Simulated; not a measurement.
Problem. Ge (β-Sn type, I4_1/amd) is relaxed with the unnamed program at the LDA level (PAW). What lattice parameters of the conventional cell result?

Solution. a = 5.070 Å, c = 2.784 Å.

These are the values of the symmetrised cell.

Problem. Is it a metal or does it have a gap at this level?

Solution. No gap at this level.

This is a known high-pressure phase of the composition, computed here at zero pressure and temperature. The LDA relaxation kept the symmetry of its start; whether a distortion lowers the energy is not shown. Scalar-relativistic: spin–orbit coupling is off unless named, which matters more the heavier the elements.

Potentials: the earlier of the program's two PAW sets. The files were generated under PBE; for other functionals the program regenerates the frozen cores, and for LDA and PBEsol the local potential too.
